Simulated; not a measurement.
A run. Input:

Input:
```yaml
crystal:
  lattice:
    - [4.1198, 0.0, 0.0]
    - [0.0, 4.1198, 0.0]
    - [0.0, 0.0, 4.1198]
  atoms:
    - { symbol: Ti, position: [0.0, 0.5, 0.5] }
    - { symbol: Ti, position: [0.5, 0.0, 0.5] }
    - { symbol: Ti, position: [0.5, 0.5, 0.0] }
    - { symbol: C, position: [0.5, 0.0, 0.0] }
    - { symbol: C, position: [0.0, 0.5, 0.0] }
    - { symbol: C, position: [0.0, 0.0, 0.5] }
kpoints:
  mp_grid: { grid: [6, 6, 6] }
basis: { xc_grid: 2 }
hamiltonian:
  xc: pbesol
  pseudopotentials: { paw: { folder: ./paw }, kind: paw }
scf:
  occupations: { method: gaussian, width: 0.05 }
relax:
  f_tol: 0.02
  max_steps: 150
  cell: {}
output: { eigenvalues: true }
```

Output (shortened):

```
Pseudopotential: Ti, paw, valence charge 12
Pseudopotential: C, paw, valence charge 4
Functional definition: PBEsol
Crystal: 6 atoms, lattice volume = 69.924 Å³
Basis set: ecut = 420 eV, 1357 PW (Γ), exchange–correlation on 60×60×60 points (8 copies of the dense FFT grid, shifted against one another)
Bands: 30, of which v1, the nominal top of the filled ones, is band 24 counted from 1 (23 counted from 0)
Symmetry: 48 space group operations
Space group: Pm-3m (ITA 221), of the structure as read, at distance tolerance 4.1e-5 Å
k-points: 20 of 216
SCF 1 converged in 8 iterations: F = -8158.642413 eV  dr2 = 7.90e-9
relax step   1: F+E_penalty+E_count = -8158.64241311 eV  Δ(F+E_penalty+E_count) = +0.000e0 eV  max|allowed force component| = 0.0 eV/Å  Δτ_max = 0.0000 Å  P = +13.841 GPa  Ω = 69.924 Å³  (8 SCF iters, dr2 threshold 1.00e-7 eV, accepted)
Crystal: 6 atoms, lattice volume = 74.047 Å³
Basis set: ecut = 420 eV, 1419 PW (Γ), exchange–correlation on 60×60×60 points (8 copies of the dense FFT grid, shifted against one another)
SCF 2 converged in 6 iterations: F = -8158.831592 eV  dr2 = 5.40e-7
relax step   2: F+E_penalty+E_count = -8158.83159157 eV  Δ(F+E_penalty+E_count) = -1.892e-1 eV  max|allowed force component| = 0.0 eV/Å  Δτ_max = 0.0000 Å  P = +1.713 GPa  Ω = 74.047 Å³  energy of the carried Pulay correction = -3.980e-3 eV  (6 SCF iters, dr2 …
Crystal: 6 atoms, lattice volume = 74.668 Å³
SCF 3 converged in 6 iterations: F = -8158.834606 eV  dr2 = 2.29e-8
relax step   3: F+E_penalty+E_count = -8158.83460610 eV  Δ(F+E_penalty+E_count) = -3.015e-3 eV  max|allowed force component| = 0.0 eV/Å  Δτ_max = 0.0000 Å  P = +0.150 GPa  Ω = 74.668 Å³  energy of the carried Pulay correction = -4.561e-3 eV  (6 SCF iters, dr2 …
Crystal: 6 atoms, lattice volume = 74.729 Å³
SCF 4 converged in 6 iterations: F = -8158.834579 eV  dr2 = 2.29e-10
relax step   4: F+E_penalty+E_count = -8158.83457872 eV  Δ(F+E_penalty+E_count) = +2.738e-5 eV  max|allowed force component| = 0.0 eV/Å  Δτ_max = 0.0000 Å  P = +0.002 GPa  Ω = 74.729 Å³  energy of the carried Pulay correction = -4.617e-3 eV  (6 SCF iters, dr2 …
Crystal: 6 atoms, lattice volume = 74.729 Å³
SCF 5 converged in 6 iterations: F = -8158.840435 eV  dr2 = 5.05e-12
relax step   5: F+E_penalty+E_count = -8158.84043493 eV  Δ(F+E_penalty+E_count) = -5.856e-3 eV  max|allowed force component| = 0.0 eV/Å  Δτ_max = 0.0000 Å  P = +0.098 GPa  Ω = 74.729 Å³  stress off target by 9.77e-2 GPa  SCF on the basis re-selected at this …
Crystal: 6 atoms, lattice volume = 74.769 Å³
SCF 6 converged in 6 iterations: F = -8158.840409 eV  dr2 = 1.18e-10
relax step   6: F+E_penalty+E_count = -8158.84040922 eV  Δ(F+E_penalty+E_count) = +2.571e-5 eV  max|allowed force component| = 0.0 eV/Å  Δτ_max = 0.0000 Å  P = +0.001 GPa  Ω = 74.769 Å³  energy of the carried Pulay correction = -3.794e-5 eV  (6 SCF iters, dr2 …
Crystal: 6 atoms, lattice volume = 74.769 Å³
SCF 7 converged in 8 iterations: F = -8158.840498 eV  dr2 = 1.11e-15
relax step   7: F+E_penalty+E_count = -8158.84049805 eV  Δ(F+E_penalty+E_count) = -8.883e-5 eV  max|allowed force component| = 0.0 eV/Å  Δτ_max = 0.0000 Å  P = +0.001 GPa  Ω = 74.769 Å³  stress off target by 9.55e-4 GPa  SCF on the basis re-selected at this …
SCF converged after 8 iterations
Stability not checked: this state was not tested for a lower state beside it, because too few of the mixer's solves of this state at the end of the SCF gave a …
Free energy (F): -8158.840498 eV
Harris-Foulkes:  -8158.840498 eV  (|F-HF|=9.09e-13)
Internal energy: -8158.835597 eV  (E = F + TS)
E sigma→0 (E₀):  -8158.838048 eV
Entropy (-TS):   -0.004901 eV (-0.817 meV/atom)
Fermi energy:    10.962662 eV
--- Per-component energies (eV) ---
  E_band       = -487.387629
  E_kinetic    = 1084.686731
  E_local      = -3133.597809  (includes V_loc(G=0)·N_el)
  E_nonlocal   = 257.774063
  E_hartree    = 1223.563906
  E_xc         = -483.061758
  E_vxc        = -604.704838  (∫ρ·V_xc dr)
  E_paw        = -3336.283436  (= ΣΔE_a)
  E_vpaw       = -538.673378  (= ΣTr[D̂ρ^β])
  E_aug_tail   = -0.000210  (compensation charges beyond the density's cutoff)
  E_ewald      = -3772.398538
  E_core_change = 0.481455  (= ΣΔE_core)
  E_smearing   = -0.004901  (= −TS)
  E_closure    = 0.000000  (closes the sum)
  Σ components = -8158.840498   (vs F -8158.840498, Δ=0.00e0)
--- Forces (eV/Å), atoms counted from 1 ---
  atom   1  Ti     0.00000000     0.00000000     0.00000000
  atom   2  Ti     0.00000000     0.00000000     0.00000000
  atom   3  Ti     0.00000000     0.00000000     0.00000000
  atom   4  C      0.00000000     0.00000000     0.00000000
  atom   5  C      0.00000000     0.00000000     0.00000000
  atom   6  C      0.00000000     0.00000000     0.00000000
  max |Σ_I F_I| component: 0.0 eV/Å
--- Stress (GPa, compression-positive) ---
        0.000955       0.000000       0.000000
        0.000000       0.000955       0.000000
        0.000000       0.000000       0.000955
  P = ⅓ Tr σ = 0.0010 GPa (0.010 kbar)
--- Band table (eV; the first three rows and the last of 20) ---
  k-point 0: bands = ["-45.1167", "-45.0170", "-45.0170", "-21.6806", "-21.6806", "-21.6806", "-21.4107", "-21.4107", "-21.4107", "-21.2956", "-21.2956", "-21.2956", "-0.5528", "1.7929", "1.7929", "8.1553", "8.6282", "8.6282", "8.6282", "10.2893", "10.2893", …
  k-point 1: bands = ["-45.1109", "-45.0229", "-45.0170", "-21.6661", "-21.6661", "-21.6575", "-21.4155", "-21.4155", "-21.4130", "-21.3241", "-21.3054", "-21.3054", "-0.3572", "1.7057", "1.9655", "7.9897", "8.5386", "8.5386", "8.6764", "10.1871", "10.1871", …
  k-point 2: bands = ["-45.0957", "-45.0381", "-45.0170", "-21.6321", "-21.6321", "-21.5928", "-21.4313", "-21.4313", "-21.4174", "-21.3998", "-21.3240", "-21.3240", "0.1671", "1.3997", "2.3633", "7.4544", "8.3648", "8.3648", "9.0812", "9.0992", "10.1103", …
  k-point 19: bands = ["-45.0500", "-45.0500", "-45.0500", "-21.8198", "-21.6512", "-21.6512", "-21.6512", "-21.3466", "-21.3466", "-21.2485", "-21.2485", "-21.2485", "2.6238", "2.6238", "2.6238", "5.7815", "6.5702", "6.5702", "6.5702", "8.0362", "8.0362", …
--- Relaxed structure (5 steps of the walk, 5 accepted, 2 SCFs on fresh bases) ---
  F+E_penalty+E_count = -8158.84049805 eV   max|allowed force component| = 0.0 eV/Å   (the final SCF, on the basis selected at the relaxed cell)
  cell:  # Å, volume = 74.7686 Å³
    - [4.212821726489405, 0.0, 0.0]
    - [0.0, 4.212821726489405, 0.0]
    - [0.0, 0.0, 4.212821726489405]
  atoms:
    - { symbol: Ti, position: [0.0, 0.5000000000000001, 0.5000000000000001] }
    - { symbol: Ti, position: [0.5000000000000001, 0.0, 0.5000000000000001] }
    - { symbol: Ti, position: [0.5000000000000001, 0.5000000000000001, 0.0] }
    - { symbol: C, position: [0.5000000000000001, 0.0, 0.0] }
    - { symbol: C, position: [0.0, 0.5000000000000001, 0.0] }
    - { symbol: C, position: [0.0, 0.0, 0.5000000000000001] }
```

Cost: roughly 18 core-seconds on shared cores.

The start of the workflow was typed in or built on a structure type; neither database checked (COD, Materials Project) lists it. It is not the phase usual at ambient conditions (space group No. 225). Symmetry was held in the PBEsol relaxation; its stability against distortions is not shown here. The run is not spin-polarised. Its formation energy is positive at this level, so the cell may be metastable or incomplete.

Potentials: the earlier of the program's two PAW sets. The files were generated under PBE; for other functionals the program regenerates the frozen cores, and for LDA and PBEsol the local potential too.

The program is a plane-wave DFT code.
